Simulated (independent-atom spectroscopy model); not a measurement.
Calculated for a thin film: kinematic factor at the mean atomic weight, Rutherford cross section in the laboratory frame with L'Ecuyer screening, area = atoms × cross section. Energy loss, isotope splitting and nuclear resonances are left out, resolution is ideal, and atoms about as light as the ion give no peak. Conditions: 1.5 MeV ⁴He ions, scattering angle 160°.

Q: Which composition gives this spectrum?

| energy (keV) | relative intensity |
| --- | --- |
| 116 | 0.13 |
| 556 | 7.3 |
| 654 | 2.4 |
| 1151 | 100.0 |

In this model the signal per atom, relative to the largest, is 0.00540 for the peak at 116, 0.0732 for the peak at 556, 0.0961 for the peak at 654, 1.00 for the peak at 1151.

A. Li₂NiOF₂
B. LiNi₄O₄F
C. Li₂Ni₄OF₈
D. LiNi₆O₆F

A: B. Assignments: 116 Li, 556 O, 654 F, 1151 Ni. Intensity over signal per atom gives Li 0.13/0.00540 ≈ 25, O 7.3/0.0732 ≈ 100, F 2.4/0.0961 ≈ 25, Ni 100.0/1.00 ≈ 100, in the ratio 1 : 4 : 1 : 4.
